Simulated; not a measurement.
# Quadrupolar parameters in MoS2

The cell is an entry of the Crystallography Open Database (COD), ions relaxed with PBE at fixed cell.

Space group P6_3/mmc (No. 194); a = 3.1690, c = 12.3240 Å, γ = 120.00°.

```
site  Wyckoff  site symmetry       x       y       z
  Mo       2c           -6m2  0.3333  0.6667  0.2500
   S       4f            3m.  0.3333  0.6667  0.6233
```

One atom of each set is listed.

The numbers come from a DFT calculation (PBE, plane waves and PAW, scalar-relativistic, collinear spin, 420 eV cutoff, Γ-centred 11×11×3 k-points, Fermi–Dirac smearing 0.02 eV). Start moments as typed (μB): 2 on each Mo, none on the rest.

V_zz is the principal component of the electric field gradient with the largest magnitude, η = (V_xx − V_yy)/V_zz and C_Q = eQV_zz/h.

Mo-95: I = 5/2, Q = -22.00 mb; S-33: I = 3/2, Q = -69.40 mb. Q values from Pyykkö, Mol. Phys. 116, 1328 (2018).

```json
{"site": "Mo", "atoms": "2", "first shell": "6 S at 2.41 Å", "V_zz (10²¹ V/m²)": "-7.62", "η": "0.00", "C_Q (MHz)": "4.05"}
{"site": "S", "atoms": "4", "first shell": "3 Mo at 2.41 Å", "V_zz (10²¹ V/m²)": "-5.30", "η": "0.00", "C_Q (MHz)": "8.90"}
```

An axis of threefold or higher order runs through Mo and S, so V_zz lies along it and η is zero.

Without spin–orbit coupling (the program notes it for Mo) the gradients can shift by some per cent, and by up to a factor of two, as the program warns. The start moments die out, and the run ends without spin.

Run time: the run behind this (6 atoms in its input) needed 6.4 s on 4 threads of AMD EPYC 9R45 (Zen 5), with a peak memory of 0.64 GiB. The command was `dft run input.yaml --threads 4 --pin off --max-ram 10240MiB --backend cpu --events-out ev --progress --plain --runs-dir out`. The host was shared with other jobs. The program was a development build.
